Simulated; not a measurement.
ScBi:
```yaml
crystal:
  lattice:
    - [0.00000, 3.00529, 3.00529]
    - [3.00529, 0.00000, 3.00529]
    - [3.00529, 3.00529, 0.00000]
  atoms:
    - { symbol: Sc, position: [0.50000, 0.50000, 0.50000] }
    - { symbol: Bi, position: [0.00000, 0.00000, 0.00000] }
```

Relaxed with r²SCAN. Special points in fractions of this cell's reciprocal vectors: Γ (0.000, 0.000, 0.000); X (0.500, 0.000, 0.500); U (0.625, 0.250, 0.625); K (0.375, 0.375, 0.750); L (0.500, 0.500, 0.500); W (0.500, 0.250, 0.750).

Question: List the band energies nearest the Fermi level at these points for DFT-r²SCAN with PAW potentials.

Answer: In eV from the Fermi level; about four levels below and three above (degenerate sets whole), none deeper than 8.9 eV; points with the same levels are listed once.

```json
[
 {"k": "Γ", "below": "–", "above": "0.76 0.76 0.76"},
 {"k": "X", "below": "-3.98 -1.23 -1.23 -0.34", "above": "1.43 2.05 2.05"},
 {"k": "U", "below": "-3.58 -3.24 -1.66", "above": "0.80 1.86 2.15"},
 {"k": "L", "below": "-4.92 -1.90 -1.90", "above": "1.66 1.66 1.96"},
 {"k": "W", "below": "-3.17 -3.17 -2.60", "above": "1.62 1.62 1.86"}
]
```

Space group Fm-3m (rock salt). The first step of the workflow began from a Materials Project structure, measured or hypothetical; the Crystallography Open Database copy checked does not list it. With Sc and Bi taken as one species the cell has the higher symmetry Pm-3m, so it may be an ordered model of a mixed-site phase. Its standing as an ambient phase is unchecked. The r²SCAN relaxation kept the symmetry of its start; whether a distortion lowers the energy is not shown. The run is not spin-polarised. Scalar-relativistic: spin–orbit coupling is off unless named, which matters more the heavier the elements.

Potentials: the later of the program's two PAW sets.
